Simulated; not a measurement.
Input:

ZnSe:
Space group Fm-3m (No. 225); a = b = c = 5.3161 Å, α = β = γ = 90.00°

| atom | site | symmetry | x | y | z |
|---|---|---|---|---|---|
| Se | 4a | m-3m | 0.0000 | 0.0000 | 0.0000 |
| Zn | 4b | m-3m | 0.5000 | 0.5000 | 0.5000 |
(The calculation used a cell of 2 atoms; values per cell refer to that cell.)

This is the r²SCAN-relaxed structure.

Q: All from the unnamed program at the r²SCAN level (PAW), unless another level is named. Predict the bulk modulus (Birch–Murnaghan fit).

A: 80.9 GPa.

Q: And the elastic constants (relaxed ions, GPa)?

A: C11 = 129, C12 = 56.9, C44 = 46.8.

This is a known high-pressure phase of the composition, computed here at zero pressure and temperature. The r²SCAN relaxation kept the symmetry of its start; its stability against distortions is not shown here. As this level gives no gap, shear constants depend on the k-mesh and smearing (Fermi–Dirac, 0.1 eV here).

Potentials: the later of the program's two PAW sets.
